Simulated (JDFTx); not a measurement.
An input for a modified build of JDFTx (Cs2O2(011), CANDLE, water, 1 M KF; bohr, hartree) and the course of its log:

```
lattice \
  8.1895250036 -4.0947625018 0.0000000000 \
  0.0000000000 9.3802565903 0.0000000000 \
  0.0000000000 0.0000000000 44.0306187038
coords-type Lattice
ion Cs 0.6024748691 0.2049497381 -0.1672248020 0
ion Cs 0.3287027584 0.6574055167 -0.0574337443 0
ion Cs 0.0349816116 0.0699632233 0.0574337443 0
ion Cs 0.7612095009 0.5224190019 0.1672248020 0
ion O 0.9160418810 0.8320837621 -0.1337779155 0
ion O 0.0273671008 0.0547342016 -0.0890591577 0
ion O 0.3363172692 0.6726345384 0.0890591577 0
ion O 0.4476424890 0.8952849779 0.1337779155 0
ion-species pseudo/cs_pbe_v1.upf
ion-species pseudo/o_pbe_v1.2.upf
elec-cutoff 20 100
elec-ex-corr gga-PBE
coulomb-interaction Slab 001
coulomb-truncation-embed 0 0 0
kpoint-folding 4 4 1
elec-smearing Fermi 0.003
elec-n-bands 37
target-mu -0.142955
electronic-scf nIterations 100 energyDiffThreshold 1e-07
fluid LinearPCM
pcm-variant CANDLE
fluid-solvent H2O
fluid-cation K+ 1
fluid-anion F- 1
fluid-minimize nIterations 400 knormThreshold 1e-12
wavefunction read f0.wfns
elec-initial-eigenvals f0.eigenvals
elec-initial-fillings read f0.fillings
fluid-initial-state f0.fluidState
dump-name f0_u2.$VAR
dump End State Ecomponents EigStats BandEigs Forces ElecDensity IonicPositions Fillings Kpoints Dtot FluidDebug BoundCharge FluidDensity
```

```
[one cycle in 5 is shown, and the last three; fluid-solver lines are left out]
	FillingsUpdate:  mu: -0.142955000  nElectrons: 59.132330
SCF: Cycle:  0   G: -137.253866605882365   dG: +7.219e-02   |Residual|: 1.130e-01   |deigs|: 5.611e-09
	FillingsUpdate:  mu: -0.142955000  nElectrons: 56.647166
SCF: Cycle:  5   G: -135.331371715155370   dG: +1.934e+00   |Residual|: 4.552e-01   |deigs|: 4.715e-03
	FillingsUpdate:  mu: -0.142955000  nElectrons: 59.342166
SCF: Cycle: 10   G: -137.300947188642141   dG: -2.749e-02   |Residual|: 7.441e-02   |deigs|: 9.375e-04
	FillingsUpdate:  mu: -0.142955000  nElectrons: 59.379837
SCF: Cycle: 15   G: -137.304426645547153   dG: -7.160e-03   |Residual|: 7.502e-02   |deigs|: 2.592e-04
	FillingsUpdate:  mu: -0.142955000  nElectrons: 59.363262
SCF: Cycle: 20   G: -137.302170331672215   dG: -4.000e-03   |Residual|: 7.475e-02   |deigs|: 2.555e-04
	FillingsUpdate:  mu: -0.142955000  nElectrons: 59.266940
SCF: Cycle: 25   G: -137.284160854453546   dG: -3.293e-03   |Residual|: 9.235e-02   |deigs|: 6.428e-05
	FillingsUpdate:  mu: -0.142955000  nElectrons: 59.436731
SCF: Cycle: 30   G: -137.312077087542491   dG: -1.048e-02   |Residual|: 6.846e-02   |deigs|: 6.753e-04
	FillingsUpdate:  mu: -0.142955000  nElectrons: 59.363245
SCF: Cycle: 35   G: -137.301580115040821   dG: -9.161e-03   |Residual|: 7.832e-02   |deigs|: 2.685e-04
	FillingsUpdate:  mu: -0.142955000  nElectrons: 59.352181
SCF: Cycle: 40   G: -137.299941829062220   dG: -9.949e-01   |Residual|: 8.041e-02   |deigs|: 5.113e-03
	FillingsUpdate:  mu: -0.142955000  nElectrons: 59.047330
SCF: Cycle: 45   G: -137.231248975738083   dG: +5.746e-02   |Residual|: 1.195e-01   |deigs|: 1.530e-03
	FillingsUpdate:  mu: -0.142955000  nElectrons: 59.448749
SCF: Cycle: 50   G: -137.315389861319233   dG: -9.689e-02   |Residual|: 6.232e-02   |deigs|: 2.880e-03
	FillingsUpdate:  mu: -0.142955000  nElectrons: 59.411422
SCF: Cycle: 55   G: -137.308116585128204   dG: -1.325e-01   |Residual|: 7.179e-02   |deigs|: 2.435e-03
	FillingsUpdate:  mu: -0.142955000  nElectrons: 59.352296
SCF: Cycle: 60   G: -137.299293939537165   dG: -1.706e-02   |Residual|: 8.033e-02   |deigs|: 5.182e-04
	FillingsUpdate:  mu: -0.142955000  nElectrons: 58.970632
SCF: Cycle: 65   G: -137.206226123082615   dG: +5.831e-02   |Residual|: 1.305e-01   |deigs|: 9.238e-04
	FillingsUpdate:  mu: -0.142955000  nElectrons: 59.416429
SCF: Cycle: 70   G: -137.311956944910804   dG: -1.873e-03   |Residual|: 6.704e-02   |deigs|: 8.640e-05
	FillingsUpdate:  mu: -0.142955000  nElectrons: 59.469629
SCF: Cycle: 75   G: -137.316685746964907   dG: -1.156e-03   |Residual|: 6.249e-02   |deigs|: 8.670e-05
	FillingsUpdate:  mu: -0.142955000  nElectrons: 59.309528
SCF: Cycle: 80   G: -137.296824345746842   dG: +1.556e-02   |Residual|: 8.161e-02   |deigs|: 6.235e-04
	FillingsUpdate:  mu: -0.142955000  nElectrons: 59.245743
SCF: Cycle: 85   G: -137.285457967391864   dG: -5.459e-01   |Residual|: 8.978e-02   |deigs|: 3.942e-03
	FillingsUpdate:  mu: -0.142955000  nElectrons: 58.836860
SCF: Cycle: 90   G: -137.159496583794350   dG: +1.422e-01   |Residual|: 1.498e-01   |deigs|: 2.597e-03
	FillingsUpdate:  mu: -0.142955000  nElectrons: 59.150804
SCF: Cycle: 95   G: -137.266337122291333   dG: +2.045e-02   |Residual|: 9.902e-02   |deigs|: 7.698e-04
	FillingsUpdate:  mu: -0.142955000  nElectrons: 58.661352
SCF: Cycle: 97   G: -137.104185445519903   dG: +6.243e-02   |Residual|: 1.583e-01   |deigs|: 5.338e-04
	FillingsUpdate:  mu: -0.142955000  nElectrons: 58.415989
SCF: Cycle: 98   G: -136.962949729664189   dG: +1.412e-01   |Residual|: 2.027e-01   |deigs|: 1.465e-03
	FillingsUpdate:  mu: -0.142955000  nElectrons: 58.074427
SCF: Cycle: 99   G: -136.747662831034262   dG: +2.153e-01   |Residual|: 2.460e-01   |deigs|: 1.040e-03
SCF: None of the convergence criteria satisfied after 100 iterations.
IonicMinimize: Iter:   0  G: -136.747662831034262  |grad|_K:  0.000e+00
IonicMinimize: Converged (|grad|_K<1.000000e-04).
```

This run gave no converged result. The electronic loop ended without meeting its threshold, so the last energy, electron count and forces aren't results.
